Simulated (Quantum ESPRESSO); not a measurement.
```
K2CO3
1.0
    5.79955     0.00000     0.00000
   -2.89978     5.02256     0.00000
    0.00000     0.00000     6.67954
K C O
4 2 6
Direct
  0.66667   0.33333   0.75000
  0.33333   0.66667   0.25000
  0.00000   0.00000   0.50000
  0.00000   0.00000   0.00000
  0.33333   0.66667   0.75000
  0.66667   0.33333   0.25000
  0.59170   0.79585   0.75000
  0.40830   0.20415   0.25000
  0.79585   0.59170   0.25000
  0.20415   0.40830   0.75000
  0.20415   0.79585   0.75000
  0.79585   0.20415   0.25000
```
The cell was made here from a computed Materials Project entry: strained by -2 % along the unique axis and by +1 % across it, atoms relaxed (PBE without dispersion, pw.x of a modified build of Quantum ESPRESSO, symmetry kept). The parent is K2CO3 in P6₃/mmc; whether this form has been observed was not checked. Stability against distortions was not tested.

A lattice sum over point charges, one formal value an element (K +1, C +4, O -2), with no Sternheimer factor, costs far less than a self-consistent run. Taken along the main axis of each site's self-consistent tensor, it gives:

| site | V along that axis, point charges (a.u.) |
|---|---|
| K1 (atoms 1, 2) | 0.031 |
| C (atoms 5, 6) | 0.403 |

How do the values of a PBE PAW density (pw.x of Quantum ESPRESSO, JTH datasets) with the all-electron reconstruction of Petrilli and co-workers compare?


```
site  Vzz, PAW (a.u.)  PAW over point charges
----  ---------------  ----------------------
K1              0.408                      13
C               0.367                     0.9
```
  Cores are frozen. Against all-electron runs on small test molecules, this scheme's |Vzz| missed by +10 % on K, +9 % on C, −2 to +6 % on O. Where η passes 0.9 the sign of Vzz means little.
